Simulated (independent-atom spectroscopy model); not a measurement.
Calculated thin-foil intensities (RBEB ionisation, xraylib yields and rates) for an ideal detector. Only a fixed set of main lines is modelled (Kα, Kβ; from Sc Lℓ, Lη, Lα, Lβ1-4,6,15, Lγ1-3; from Gd Mα and Mβ, which are rough), and Siegbahn partners within 80 eV are merged at their weighted mean. Lines under 0.5 % are left out. Conditions: 120 keV beam, spectrum up to 40 keV.

Problem. Which composition gives this spectrum?

```tsv
energy (keV)	relative intensity
1.239	69.0
1.272	26.8
4.993	1.4
5.546	4.2
5.633	33.5
6.196	2.2
6.206	14.7
6.269	100.0
6.284	1.2
6.317	3.2
6.587	5.6
6.940	8.5
6.977	44.0
7.097	12.0
7.116	0.98
7.183	2.5
7.367	16.9
7.482	1.3
8.105	7.7
8.413	5.0
39.522	1.1
```

In this model the signal per atom, relative to the largest, is 0.995 for the peak at 6.269, 1.00 for the peak at 5.633.

A. TbSm
B. Tb₂Sm
C. Tb₃Sm
D. TbSm₃

Solution. C. Assignments: 1.239 Tb Mα1,2, 1.272 Tb Mβ, 4.993 Sm Lℓ, 5.546 Tb Lℓ, 5.633 Sm Lα1,2, 6.196 Sm Lβ4, 6.206 Sm Lβ1, 6.269 Tb Lα1,2, 6.284 Tb Lη, 6.317 Sm Lβ3, 6.587 Sm Lβ2,15, 6.940 Tb Lβ4, 6.977 Tb Lβ1, 7.097 Tb Lβ3, 7.116 Tb Lβ6, 7.183 Sm Lγ1, 7.367 Tb Lβ2,15, 7.482 Sm Lγ2,3, 8.105 Tb Lγ1, 8.413 Tb Lγ2,3, 39.522 Sm Kα2. Intensity over signal per atom gives Tb 100.0/0.995 ≈ 100, Sm 33.5/1.00 ≈ 33, in the ratio 3 : 1.
